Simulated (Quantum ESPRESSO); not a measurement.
```cif
data_O4Zn4
_chemical_formula_sum 'O4 Zn4'
_space_group_name_H-M_alt 'F-43m'
_space_group_IT_number 216
_space_group_name_Hall 'F -4 2 3'
_cell_length_a 4.47501
_cell_length_b 4.47501
_cell_length_c 4.47501
_cell_angle_alpha 90.000
_cell_angle_beta 90.000
_cell_angle_gamma 90.000
loop_
_atom_site_label
_atom_site_type_symbol
_atom_site_symmetry_multiplicity
_atom_site_Wyckoff_symbol
_atom_site_fract_x
_atom_site_fract_y
_atom_site_fract_z
_atom_site_occupancy
O1 O 4 a 0.00000 0.00000 0.00000 1
Zn1 Zn 4 c 0.25000 0.25000 0.25000 1
```
(The calculation used a cell of 2 atoms; values per cell refer to that cell.)

The PBEsol cell relaxed from Materials Project entry mp-1986 was given an isotropic strain of -1.5 % on all lattice vectors, and the atoms were relaxed again.

Problem. What does norm-conserving PBEsol (Quantum ESPRESSO, 84 Ry, no spin-orbit coupling) give for the electronic structure near the Fermi level?

Solution. The PBEsol gap is direct, 0.73 eV at Γ. 

This is not the ordinary phase of the substance.
